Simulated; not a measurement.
An input:

Input:
```yaml
crystal:
  lattice:
    - [1.6568, -5.239, 0.0]
    - [1.6568, 5.239, 0.0]
    - [0.0, 0.0, 4.3763]
  atoms:
    - { symbol: P, position: [0.39832, 0.60168, 0.58056] }
    - { symbol: P, position: [0.60168, 0.39832, 0.41944] }
    - { symbol: P, position: [0.89832, 0.10168, 0.91944] }
    - { symbol: P, position: [0.10168, 0.89832, 0.08056] }
kpoints:
  mp_grid: { grid: [8, 8, 6] }
basis: { xc_grid: 2 }
hamiltonian:
  xc: lda
  pseudopotentials: { paw: { folder: ./paw }, kind: paw }
scf:
  occupations: { method: gaussian, width: 0.05 }
relax:
  f_tol: 0.02
  max_steps: 150
  cell: {}
output: { eigenvalues: true }
```

Problem. How many symmetry operations and irreducible k-points will the run report?

Solution. 8 operations, 84 of 384 k-points.

Problem. With a cutoff of 420 eV, how many plane waves at Γ?

Solution. 1491.

It took roughly 40 core-seconds on shared server cores.

Space group Cmce (black phosphorus). Symmetry was held in the LDA relaxation. A crystal of weakly bound layers computed without a dispersion correction: the cell and the soft elastic constants depend strongly on that.

Potentials: the earlier of the program's two PAW sets. The files were generated under PBE; for other functionals the program regenerates the frozen cores, and for LDA and PBEsol the local potential too.

The program is a plane-wave DFT code.
